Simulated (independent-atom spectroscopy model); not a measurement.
## X-ray reflectivity of AlAs / C / In / InSb / SrTiO₃

Model calculation of the specular X-ray reflectivity by Parratt recursion with Névot-Croce roughness and Henke factors; no beam divergence or background; θ is the grazing angle of incidence, not 2θ. Photon energy 8047.8 eV; layers from the top.

```csv
layer,density (g/cm³),thickness (nm),roughness of its top (nm)
AlAs,3.57,3.61,0.59
C,1.87,4.86,0.8
In,6.28,2.01,0.58
InSb,5.64,8.91,0.67
SrTiO₃,5.12,substrate,0.71
```

| θ (°) | log₁₀ R |
| --- | --- |
| 0.1 | -0.01 |
| 0.15 | -0.02 |
| 0.2 | -0.04 |
| 0.25 | -0.08 |
| 0.3 | -0.33 |
| 0.35 | -1.67 |
| 0.4 | -1.61 |
| 0.45 | -1.49 |
| 0.5 | -1.56 |
| 0.55 | -1.70 |
| 0.6 | -1.86 |
| 0.65 | -2.05 |
| 0.7 | -2.33 |
| 0.75 | -2.78 |
| 0.8 | -3.55 |
| 0.85 | -5.27 |
| 0.9 | -3.83 |
| 0.95 | -3.46 |
| 1 | -3.31 |
| 1.05 | -3.27 |
| 1.1 | -3.34 |
| 1.15 | -3.53 |
| 1.2 | -3.86 |
| 1.25 | -4.34 |
| 1.3 | -5.00 |
| 1.35 | -5.03 |
| 1.4 | -4.61 |
| 1.45 | -4.37 |
| 1.5 | -4.28 |
| 1.55 | -4.30 |
| 1.6 | -4.43 |
| 1.65 | -4.65 |
| 1.7 | -4.95 |
| 1.75 | -5.37 |
| 1.8 | -6.08 |
| 1.85 | -7.69 |
| 1.9 | -6.00 |
| 1.95 | -5.60 |
| 2 | -5.47 |
| 2.05 | -5.47 |
| 2.1 | -5.54 |
| 2.15 | -5.68 |
| 2.2 | -5.87 |
| 2.25 | -6.17 |
| 2.3 | -6.65 |
| 2.35 | -7.60 |
| 2.4 | -7.58 |
| 2.45 | -6.96 |
| 2.5 | -6.72 |
| 2.55 | -6.62 |

The reflectivity stays below one half from 0.3° on. Away from its ends the grid shows 5 minima deeper than 0.02 in log₁₀ R, and log₁₀ R is -6.6 at 2.55°.
